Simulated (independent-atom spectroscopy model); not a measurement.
Simulated ion backscattering from a thin film (Rutherford cross sections with L'Ecuyer screening, mean atomic weights, no energy loss or resonances); ideal resolution, and atoms about as light as the ion give no peak. Conditions: 2 MeV ⁴He ions, scattering angle 160°.

**Question.** Every element of the compound shows at least one peak. Which elements are present, and in what ratio?

```
energy (keV)  relative intensity
        1120                 4.9
        1566               100.0
```

In this model the signal per atom, relative to the largest, is 0.195 for the peak at 1120, 1.00 for the peak at 1566.

**Answer.** AlCu₄. Assignments: 1120 Al, 1566 Cu. Intensity over signal per atom gives Al 4.9/0.195 ≈ 25, Cu 100.0/1.00 ≈ 100, in the ratio 1 : 4.
